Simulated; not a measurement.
An input and the part of its output that reports the observables at the nuclei.

The start is a structure deposited in the COD.

```yaml
crystal:
  lattice:
    - [3.9744, 0.0, 0.0]
    - [0.0, 3.9744, 0.0]
    - [0.0, 0.0, 5.022]
  atoms:
    - { symbol: Pb, position: [0.0, 0.5, 0.2351] }
    - { symbol: Pb, position: [0.5, 0.0, 0.7649] }
    - { symbol: O, position: [0.0, 0.0, 0.0] }
    - { symbol: O, position: [0.5, 0.5, 0.0] }
kpoints:
  mp_grid: { grid: [8, 8, 7] }
scf:
  occupations: { method: fermi_dirac, width: 0.01 }
hamiltonian:
  xc: r2scan
  pseudopotentials: { kind: paw }
output:
  forces: true
  stress: true
  populations: true
  efg: { quadrupole_moments_barn: { O: -0.02558 }, contact_densities: true }
relax:
  f_tol: 0.02
  max_steps: 60
```

```sh
dft run input.yaml --threads 1 --pin off --max-ram 3072MiB --backend cpu --events-out ev --progress --plain --runs-dir out
```

The run relaxes the ions first, and the block belongs to the relaxed positions.

Of the output, the block on the nuclei alone is shown; the set-up, the SCF iterations, energies, forces and stress are cut. One atom of each set with nearly equal values is shown.

```
--- PAW observables at the nuclei: V_zz in 10²¹ V/m², potentials from the cell's mean, atoms counted from 1 ---
  atom   1  Pb V_zz =   -25.603237   η = 0.0000   by run symmetry: allowed
            electrostatic potential = -17480.413439 V   contact ρ = 16525345.583467 e/Å³
  atom   3  O  V_zz =    -0.164009   η = 0.0000   by run symmetry: allowed   C_q = +0.1014 MHz
            electrostatic potential = -627.043862 V   contact ρ = 2154.328417 e/Å³
```

The relaxation (3 steps) took 1.8 min of wall time (1.8 min of CPU time) and 0.65 GiB at its peak, on 1 thread of Arm Neoverse N1 (aarch64; 36 cores open to the job, memory cap 3.0 GiB, no GPU), a shared host with a load of 0.9 a core.

Spin–orbit coupling is left out, which by the program's warning shifts gradients at and beside heavy atoms such as Pb by some per cent, and by up to a factor of two.
